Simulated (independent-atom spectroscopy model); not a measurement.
# X-ray reflectivity of Zr / In / La₂O₃ / Si

Calculated: specular X-ray reflectivity by Parratt recursion with Névot-Croce roughness and Henke factors; no beam divergence or background; θ is the grazing angle of incidence, not 2θ. Photon energy 8047.8 eV; layers from the top.

```
layer  density (g/cm³)  thickness (nm)  roughness of its top (nm)
   Zr             5.64            19.7                       0.59
   In             6.22            2.01                       0.29
La₂O₃             6.07            5.89                       0.51
   Si             2.33       substrate                       0.81
```

(θ (°), log₁₀ R): (0.090, -0.01), (0.130, -0.02), (0.170, -0.03), (0.210, -0.04), (0.250, -0.06), (0.290, -0.11), (0.330, -0.31), (0.370, -1.30), (0.410, -0.95), (0.450, -1.77), (0.490, -1.80), (0.530, -1.70), (0.570, -2.24), (0.610, -2.31), (0.650, -2.22), (0.690, -2.69), (0.730, -2.90), (0.770, -2.50), (0.810, -2.64), (0.850, -3.43), (0.890, -3.32), (0.930, -2.90), (0.970, -3.06), (1.010, -3.71), (1.050, -3.72), (1.090, -3.45), (1.130, -3.63), (1.170, -3.97), (1.210, -3.83), (1.250, -3.83), (1.290, -4.23), (1.330, -4.42), (1.370, -4.05), (1.410, -4.06), (1.450, -4.48), (1.490, -4.91), (1.530, -4.51), (1.570, -4.45), (1.610, -4.73), (1.650, -4.99)

The reflectivity stays below one half from 0.33° on. Away from its ends the grid shows 9 minima deeper than 0.02 in log₁₀ R, and log₁₀ R is -5.0 at 1.65°. Above the critical angle this step would barely resolve the fastest fringes.
